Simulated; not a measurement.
In₂SiS₅: a first pass over candidate cells

These are results of DFT PBE, scalar-relativistic, plane waves, PAW, not measurements. The screen uses 420 eV, coarse Γ-centred meshes (up to 0.6 Å⁻¹ on the start cell), Gaussian smearing of 0.15 eV, tolerances of 0.08 eV/Å and 0.8 GPa and 16 steps at most, with the symmetry of each start kept. No spin polarisation. Energies are free energies per atom, good to about 0.1 eV/atom between metallic cells, end volumes are rough, and groups of ends are read at 0.1 Å.

The candidates are structure types from databases with the species swapped, cells proposed by chemical analogy and random cells on Wyckoff sites, with guessed sizes.

| # | made from | sites | V start (Å³/atom) |
| --- | --- | --- | --- |
| 1 | random sites (Immm) | In 4f; Si 2c; S 4e, 4i, 2d | 23.5 |
| 2 | random sites (P4mm) | In 2c; Si 1a; S 4d, 1b | 24.1 |
| 3 | Sr2H5Rh cell (I4mm) | In 4b; Si 2a; S 8c, 2a | 22.5 |
| 4 | Bi2CO5 cell (Fmm2) | In 8c; Si 4a; S 4a, 8c, 8b | 20.2 |
| 5 | random sites (I-4m2) | In 2d, 2b; Si 2a; S 8g, 2c | 27.3 |
| 6 | random sites (P6/mmm) | In 2e; Si 1a; S 1b, 2d, 2c | 24.9 |
| 7 | random sites (I4/mmm) | In 4c; Si 2b; S 8j, 2a | 24.3 |
| 8 | random sites (P-6m2) | In 2h; Si 1a; S 3k, 1c, 1f | 27.7 |
| 9 | proposed by analogy (P-3m1) | In 2d; Si 1a; S 2d, 2d, 1b | 21.9 |
| 10 | random sites (F-43m) | In 4a, 4d; Si 4b; S 4c, 16e | 24.8 |
| 11 | random sites (P4mm) | In 2c; Si 1b; S 4d, 1a | 23.7 |
| 12 | random sites (P6mm) | In 2b; Si 1a; S 3c, 1a, 1a | 26.3 |
| 13 | random sites (R3m) | In 3a, 3a; Si 3a; S 9b, 3a, 3a | 24.1 |
| 14 | random sites (P4/mmm) | In 1c, 1b; Si 1d; S 4j, 1a | 26.1 |
| 15 | CeAl2Pd5 cell (I4/mmm) | In 4e; Si 2b; S 8g, 2a | 21.9 |
| 16 | random sites (F-43m) | In 4c, 4d; Si 4b; S 16e, 4a | 25.2 |
| 17 | random sites (I4/mmm) | In 4c; Si 2a; S 8i, 2b | 26.8 |
| 18 | random sites (P4mm) | In 2c; Si 1b; S 4f, 1b | 23.6 |
| 19 | proposed by analogy (Cmcm) | In 8f; Si 4c; S 8f, 8f, 4c | 21.8 |
| 20 | Tb2Mg5Ag cell (R-3m) | In 6c; Si 3a; S 6c, 6c, 3b | 27.2 |
| 21 | proposed by analogy (C2) | In 4c; Si 2a; S 4c, 2b, 4c | 21.9 |
| 22 | random sites (R-3m) | In 6c; Si 3a; S 9d, 6c | 28.0 |
| 23 | random sites (P6/mmm) | In 2e; Si 1b; S 2d, 1a, 2c | 24.2 |
| 24 | HfAl5Ni2 cell (I4/mmm) | In 4e; Si 2a; S 8g, 2b | 22.3 |
| 25 | random sites (P-1) | In 1a, 1c; Si 1f; S 2i, 1b, 1g, 1d | 26.9 |
| 26 | random sites (Amm2) | In 4c; Si 2a; S 2a, 8f | 28.5 |

Task: What does the screen give?

Result: The lowest end has space group C2 (No. 5) and 26.5 Å³/atom; only candidate 21 reaches it. The lowest start before relaxing, candidate 9, ends 0.16 eV/atom higher, so unrelaxed energies would have misled.

```csv
#,E start (eV/atom),E end (eV/atom),end group,V end (Å³/atom),finished,same end as
21,0.48,0.00,C2,26.5,yes,-
9,0.27,0.16,P-3m1,23.5,yes,-
19,0.48,0.20,Cmcm,23.5,yes,-
4,3.44,0.30,Fmm2,23.5,yes,-
3,0.89,0.41,I4mm,30.5,yes,-
20,1.30,0.45,R-3m,19.9,yes,-
18,1.54,0.49,P4/mmm,32.8,yes,-
26,1.03,0.56,Amm2,31.6,stopped early,-
11,1.12,0.63,P4mm,22.8,yes,-
5,1.06,0.78,I-4m2,20.8,yes,-
2,3.55,0.84,P4mm,24.1,stopped early,-
13,1.94,0.87,R3m,23.8,stopped early,-
25,1.45,0.89,P-1,24.1,stopped early,-
24,1.15,0.90,I4/mmm,19.6,yes,-
15,1.12,0.90,I4/mmm,19.5,yes,24
16,4.89,0.94,F-43m,35.8,yes,-
10,2.34,0.97,F-43m,35.9,yes,-
17,4.60,1.01,I4/mmm,31.1,yes,-
22,1.42,1.02,R-3m,30.8,yes,-
23,2.19,1.03,P6/mmm,24.0,yes,-
6,2.19,1.03,P6/mmm,23.8,yes,23
7,8.83,1.16,I4/mmm,27.0,stopped early,-
8,2.20,1.17,P-6m2,46.1,yes,-
1,7.97,1.18,Immm,23.7,stopped early,-
12,1.92,1.25,P6mm,31.9,yes,-
14,1.83,1.34,P4/mmm,33.6,yes,-
```

Energies count from the lowest end; groups are read at 0.1 Å. Cells stopped early, at the step cap or the time limit, are upper bounds. Ends are matched loosely, so a merged end can be a slightly distorted copy, and ends listed apart can be strained forms of one structure.

Weakly bound directions are ill-defined at this level, which has no dispersion term (P-3m1), and this can change margins and order among such cells. The runs shown took about 27 CPU minutes on Arm Neoverse V1, a shared host. Some types were kept out of the candidates beforehand, so the set may lack a known form.
